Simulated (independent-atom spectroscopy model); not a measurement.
Model calculation of the angle-resolved photoelectron peak ratio of a uniform film on a substrate, with effective attenuation lengths from TPP-2M inelastic mean free paths (nominal band gaps) corrected for elastic scattering by the single-scattering albedo, Dirac-Hartree-Slater cross sections, magic-angle geometry in the dipole approximation. Angles are from the surface normal. Film V (5.42 g/cm³) on GaN (6.15 g/cm³), photon energy 9251.7 eV, peaks V 1s (film) and Ga 2s (substrate).

Attenuation lengths: 5.15 nm for the film peak in the film, 9.93 nm for the substrate peak in the film and 9.61 nm in the substrate.

Question: The model is R = R∞·[1 − exp(−d/(L_f cos θ))]/exp(−d/(L_s cos θ)), with L_f and L_s the lengths of the film and substrate peaks in the film, and R∞ = 4.067 the ratio of the two bulk signals. How thick is the film?

```
emission angle (°)  film/substrate ratio
                 0                  55.4
                10                  57.7
                20                  65.7
                30                  83.4
                40                   124
                45                   165
                50                   239
```

Answer: d = 26 nm. At normal emission 1 − exp(−d/L_f) = 0.994 and exp(−d/L_s) = 0.0729, which gives R ≈ 55.4.
